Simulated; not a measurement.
# MgBi4W2O12, one structure, two calculations

Cell: a computed structure from the Materials Project (it need not be an observed phase), atoms as given.

```yaml
crystal:
  lattice:
    - [8.81736, -2.88907, 0.00000]
    - [8.81736, 2.88907, 0.00000]
    - [-0.07615, 0.00000, 5.59990]
  atoms:
    - { symbol: Mg, position: [0.07410, 0.92590, 0.50000] }
    - { symbol: Bi, position: [0.23962, 0.41053, 0.04075] }
    - { symbol: Bi, position: [0.58947, 0.76038, 0.95925] }
    - { symbol: Bi, position: [0.08882, 0.27462, 0.52829] }
    - { symbol: Bi, position: [0.72538, 0.91118, 0.47171] }
    - { symbol: W, position: [0.56575, 0.43425, 0.50000] }
    - { symbol: W, position: [0.06225, 0.93776, 0.00000] }
    - { symbol: O, position: [0.67600, 0.52956, 0.62135] }
    - { symbol: O, position: [0.47044, 0.32400, 0.37865] }
    - { symbol: O, position: [0.17822, 0.02099, 0.86426] }
    - { symbol: O, position: [0.97901, 0.82178, 0.13574] }
    - { symbol: O, position: [0.80251, 0.13636, 0.73102] }
    - { symbol: O, position: [0.86364, 0.19749, 0.26898] }
    - { symbol: O, position: [0.44327, 0.05428, 0.22842] }
    - { symbol: O, position: [0.94572, 0.55673, 0.77158] }
    - { symbol: O, position: [0.95182, 0.55264, 0.26982] }
    - { symbol: O, position: [0.27506, 0.66273, 0.73718] }
    - { symbol: O, position: [0.33727, 0.72494, 0.26282] }
    - { symbol: O, position: [0.44736, 0.04818, 0.73018] }
```

Atom numbers follow the list; atoms alike are taken as one site, whose name carries the number of the first.

First run. Computed with an electronic-structure code: DFT, PBE, plane waves and PAW, scalar-relativistic, collinear spin, 420 eV cutoff, Γ-centred 4×4×4 k-points, Fermi–Dirac smearing 0.02 eV. Start moments as typed (μB): 1 on each W, none on the rest.

| site | atom | V_zz (10²¹ V/m²) | η | m (μB) |
| --- | --- | --- | --- | --- |
| Mg | 1 | 5.33 | 0.12 | 0.00 |
| Bi2 | 2 | -26.7 | 0.48 | 0.00 |
| Bi4 | 4 | -35.0 | 0.39 | 0.00 |
| W6 | 6 | -24.0 | 0.30 | -0.22 |
| W7 | 7 | -27.9 | 0.22 | 0.22 |
| O8 | 8 | 2.45 | 0.67 | 0.01 |
| O10 | 10 | 2.49 | 0.24 | -0.02 |
| O12 | 12 | 5.89 | 0.12 | 0.00 |
| O14 | 14 | -3.93 | 0.96 | 0.00 |
| O16 | 16 | -4.57 | 0.73 | 0.00 |
| O17 | 17 | 6.31 | 0.13 | -0.01 |

Second run. The same atoms and settings, except that the mesh is 6×6×6 and the Fermi–Dirac smearing is 0.05 eV.

(1) What does the second run give?

Answers

(1) 

```json
{"site": "Mg", "atom": "1", "V_zz": "5.33", "η": "0.12", "change of V_zz": "0.00", "m (μB)": "0.00"}
{"site": "Bi2", "atom": "2", "V_zz": "-26.7", "η": "0.48", "change of V_zz": "-0.02", "m (μB)": "0.00"}
{"site": "Bi4", "atom": "4", "V_zz": "-35.0", "η": "0.39", "change of V_zz": "-0.03", "m (μB)": "0.00"}
{"site": "W6", "atom": "6", "V_zz": "-24.5", "η": "0.29", "change of V_zz": "-0.48", "m (μB)": "-0.20"}
{"site": "W7", "atom": "7", "V_zz": "-28.3", "η": "0.22", "change of V_zz": "-0.35", "m (μB)": "0.22"}
{"site": "O8", "atom": "8", "V_zz": "2.45", "η": "0.66", "change of V_zz": "0.00", "m (μB)": "0.01"}
{"site": "O10", "atom": "10", "V_zz": "2.50", "η": "0.24", "change of V_zz": "+0.01", "m (μB)": "-0.02"}
{"site": "O12", "atom": "12", "V_zz": "5.88", "η": "0.11", "change of V_zz": "-0.01", "m (μB)": "0.00"}
{"site": "O14", "atom": "14", "V_zz": "-3.93", "η": "0.96", "change of V_zz": "0.00", "m (μB)": "0.00"}
{"site": "O16", "atom": "16", "V_zz": "-4.57", "η": "0.73", "change of V_zz": "0.00", "m (μB)": "0.00"}
{"site": "O17", "atom": "17", "V_zz": "6.29", "η": "0.14", "change of V_zz": "-0.02", "m (μB)": "-0.01"}
```

The largest change of V_zz is on W6, from -24.0 to -24.5. In per cent, |V_zz| changes by 0 on Mg, 0 on Bi, +1 to +2 on W, 0 on O (all sites that start above 2).

The largest force is 0.9 eV/Å, so the atoms aren't at the calculated equilibrium and relaxing them would move these values. Spin–orbit coupling is left out, which by the program's warning shifts gradients at and beside heavy atoms such as Bi by some per cent, and by up to a factor of two. Semilocal functionals make gaps too small and can close them, so the real compound need not be a metal. The run lost most of its start moments on W; a state with other moments may lie lower. The magnetic order is the one that the run reached from its start moments, not necessarily the measured one (the real compound may not order at all).
For the first run: The program didn't check the stability of this electronic state in full, so a lower one may lie near.

Of two timed runs behind this (inputs of 19 atoms), the shorter took 11 min of wall time and the longer 13 min, on 2 threads of Arm Neoverse V2. Launch command: `dft run input.yaml --threads 2 --pin off --max-ram 5120MiB --backend cpu --events-out ev --progress --plain --runs-dir out`. The hosts were shared, and the program was a development build.
